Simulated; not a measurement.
**CmTe2 in the fluorite structure**

Method: PBE+U (U_eff = 4 eV on Cm 5f), scalar-relativistic; collinear spin; PAW, 420 eV, 8×8×8 k-mesh, Gaussian smearing of 0.05 eV; PAW files: the program's generated set soft_2.

```
Cm Te
1.0
     0.00000    3.75909    3.75909
     3.75909    0.00000    3.75909
     3.75909    3.75909    0.00000
Cm Te
1 2
Direct
  0.00000 0.00000 0.00000
  0.25000 0.25000 0.25000
  0.75000 0.75000 0.75000
```

The cell came from substitution into a structure type; no database entry of this phase was matched, which doesn't show that none exists.

The geometry is fixed. Moments are started on Cm in several ways. q is the propagation vector of an order in a doubled cell, in units of this cell's reciprocal vectors; doubled cells take an equivalent mesh or are counted from a ferromagnetic run in the same cell, unless said otherwise. Energies count from the first row, the state in which the cell was relaxed.

The starts:
- ferromagnetic
- no spin polarisation
- antiparallel, q = (0, 0, 1/2)
- antiparallel, q = (0, 1/2, 1/2)

Q: Which start ends lowest?

A: Lowest: antiparallel, q = (0, 0, 1/2).

```json
{"start": "ferromagnetic", "largest typed moment (μB)": "7.64*", "ΔE (meV/atom)": "0.0", "gap on the mesh (eV)": "metal", "P (GPa)": "0.0", "final spin moments (μB)": "Cm 6.94; Te -0.10"}
{"start": "no spin polarisation", "largest typed moment (μB)": "0.00", "ΔE (meV/atom)": "2374.7", "gap on the mesh (eV)": "metal", "P (GPa)": "-1.4", "final spin moments (μB)": "none"}
{"start": "antiparallel, q = (0, 0, 1/2)", "largest typed moment (μB)": "6.00*", "ΔE (meV/atom)": "-2.2", "gap on the mesh (eV)": "metal", "P (GPa)": "0.0", "final spin moments (μB)": "Cm 6.95, -6.95; Te -0.06, 0.06"}
{"start": "antiparallel, q = (0, 1/2, 1/2)", "largest typed moment (μB)": "6.00*", "ΔE (meV/atom)": "0.8", "gap on the mesh (eV)": "metal", "P (GPa)": "0.0", "final spin moments (μB)": "Cm 6.95, -6.95"}
```

A star marks runs that didn't start from the typed moments alone: they went on from the state of an earlier run.

The next distinct energy lies only 2.2 meV/atom above the lowest at one geometry; relaxing each state, or a finer mesh, could change the order.

The program warned that a state may lie lower still than the lowest row, perhaps of another order.

The row without spin polarisation prices the pairing of the open shell's electrons, in one of several fillings that the shell can take under U, not a magnetic ordering energy.

Only orders that fit these small cells were tried, so the real crystal's order may be another.

Spin–orbit coupling, which matters for such heavy elements, is left out. Site moments are of spin, integrated over atomic spheres.

A lower state of the open shells can't be excluded.

Cost: 6 of the runs behind this (inputs of 3 to 6 atoms) took 7.5 s to 3.4 min of wall time each (median 26 s), on 2 threads of Arm Neoverse V1. Launch command: `dft run input.yaml --threads 2 --pin off --max-ram 3072MiB --backend cpu --events-out ev --progress --plain --runs-dir out`. The hosts were shared with other jobs. The program was a development build.
